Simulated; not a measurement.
Data:

As₂Se₃:
```xyz
20
Lattice="4.5086 0.0000 0.0000 0.0000 10.3872 0.0000 -4.4048 0.0000 12.0455" Properties=species:S:1:pos:R:3 pbc="T T T"
As     0.5368     2.0439     3.2069
As    -0.4330     8.3433     8.8386
As     1.7693     7.2375     2.8159
As    -1.6655     3.1497     9.2296
As    -1.6627     3.3450     5.8700
As     1.7665     7.0423     6.1755
As     3.9689     8.5386     0.1528
As    -3.8651     1.8486    11.8927
Se     2.1238     1.2954     4.8670
Se    -2.0200     9.0918     7.1785
Se     0.1824     6.4890     1.1557
Se    -0.0786     3.8982    10.8898
Se    -0.1272     4.1494     4.1678
Se     0.2310     6.2378     7.8778
Se     2.4334     9.3430     1.8550
Se    -2.3296     1.0442    10.1905
Se     1.9216     3.0377     1.4720
Se    -1.8178     7.3495    10.5735
Se     0.3846     8.2313     4.5507
Se    -0.2808     2.1559     7.4948
```

This is the r²SCAN-relaxed structure. Cartesian axes are those of the cell as given.

### Question
All from r²SCAN in a plane-wave PAW code, unless another level is named. Estimate the smallest direct gap on the standard path.

### Answer
1.98 eV.

### Question
And the band gap?

### Answer
1.74 eV (indirect).

### Question
And the valence-band maximum?

### Answer
off the standard path, at k = (0.448, 0.000, 0.010) in fractions of the reciprocal vectors.

### Question
Give the conduction-band minimum.

### Answer
off the standard path, at k = (-0.094, 0.266, 0.333) in fractions of the reciprocal vectors.

Space group P2_1/c. The first step of the workflow began from a Materials Project structure, measured or hypothetical; the Crystallography Open Database files this formula in space group No. 14, but the cells were not matched. Its standing as an ambient phase is unchecked. The cell was relaxed with r²SCAN under the symmetry of its start; its stability against distortions is not shown here. A crystal of weakly bound layers computed without a dispersion correction: the cell and the soft elastic constants depend strongly on that. Spin–orbit coupling is left out wherever it is not named.

Potentials: the later of the program's two PAW sets.
